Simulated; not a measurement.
## CrB-type ThRu

Level of theory: DFT, PBEsol, scalar-relativistic, no spin polarisation; plane waves to 420 eV with PAW datasets, Γ-centred 8×8×8 mesh, 0.05 eV Gaussian smearing. The datasets are the program's generated set soft_2.

```
CELL_PARAMETERS angstrom
1.91309 -5.73555 0.00000
1.91309 5.73555 0.00000
0.00000 0.00000 3.92142
ATOMIC_POSITIONS crystal
Th 0.86329 0.13671 0.25000
Th 0.13671 0.86329 0.75000
Ru 0.59351 0.40649 0.25000
Ru 0.40649 0.59351 0.75000
```

The cell came from substitution into a structure type; no database entry of this phase was matched, which doesn't show that none exists.

The cell is relaxed to zero pressure at this level.

The cell has space group Cmcm (read at 0.01 Å). In it the stress is 0.16, 0.17, 0.10, 0.00, 0.00, 0.00 GPa and the largest force component 0.009 eV/Å. Each change below starts from this cell, without further relaxation. Stress is in GPa, positive in compression, in the order xx, yy, zz, yz, xz, xy; energies are counted from the cell above and are free energies with the smearing's entropy, which match forces and stress in a metal.

Task: One atom was moved along a Cartesian axis, and these forces appeared. Which atom, and about how far?
| atom | Fx (eV/Å) | Fy | Fz |
| --- | --- | --- | --- |
| Th1 | 0.000 | 0.216 | 0.000 |
| Th2 | 0.000 | -0.400 | 0.000 |
| Ru3 | 0.000 | 0.117 | 0.000 |
| Ru4 | 0.000 | 0.067 | 0.000 |

Result: Atom 2 (Th) is moved by 0.05 Å along y; the energy changes by 9.8 meV per cell.

Task: A single strain component, atoms carried along, gave the stress 0.18, 0.15, 0.15, 0.00, 0.00, 0.66. Which component, and about how large?

Result: An engineering strain of -2 % in xy; the energy changes by 3.5 meV per cell.

Scalar-relativistic only: spin–orbit splittings of the heavy atoms' levels are missing.

Cost: 3 timed runs behind this (PBEsol single point; inputs of 4 atoms) needed 3.9 to 8.2 s of wall time each, on 4 threads (processor not recorded). The program was a development build.
